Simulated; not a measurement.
Here is the system:

Mg$_{2}$H$_{6}$Os:
```cif
data_H6Mg2Os
_chemical_formula_sum 'Mg2 H6 Os1'
_space_group_name_H-M_alt 'P 1'
_space_group_IT_number 1
_cell_length_a 4.67994
_cell_length_b 4.67994
_cell_length_c 4.67994
_cell_angle_alpha 60.000
_cell_angle_beta 60.000
_cell_angle_gamma 60.000
loop_
_space_group_symop_operation_xyz
  'x, y, z'
loop_
_atom_site_label
_atom_site_type_symbol
_atom_site_fract_x
_atom_site_fract_y
_atom_site_fract_z
_atom_site_occupancy
Mg1 Mg 0.75000 0.75000 0.75000 1
Mg2 Mg 0.25000 0.25000 0.25000 1
H1 H 0.74436 0.74436 0.25564 1
H2 H 0.25564 0.25564 0.74436 1
H3 H 0.25564 0.74436 0.74436 1
H4 H 0.74436 0.25564 0.25564 1
H5 H 0.74436 0.25564 0.74436 1
H6 H 0.25564 0.74436 0.25564 1
Os1 Os 0.00000 0.00000 0.00000 1
```

This is the PBEsol-relaxed structure.

### Question
All from PBEsol (plane waves, PAW), unless another level is named. Estimate the HSE06 gap on the PBEsol cell.

### Answer
4.63 eV.

### Question
Predict the valence-band maximum.

### Answer
at W.

### Question
Next, the weight of the conduction-edge state by species (Voronoi cells)?

### Answer
H 59 %, Os 36 %, Mg 5 %.

Space group Fm-3m. The workflow started from a Materials Project entry (that database holds measured and hypothetical structures alike); the Crystallography Open Database copy checked does not list it. Its standing as an ambient phase is unchecked. The cell was relaxed with PBEsol under the symmetry of its start; its stability against distortions is not shown here. The run is not spin-polarised. Spin–orbit coupling is left out wherever it is not named.

Potentials: the later of the program's two PAW sets.
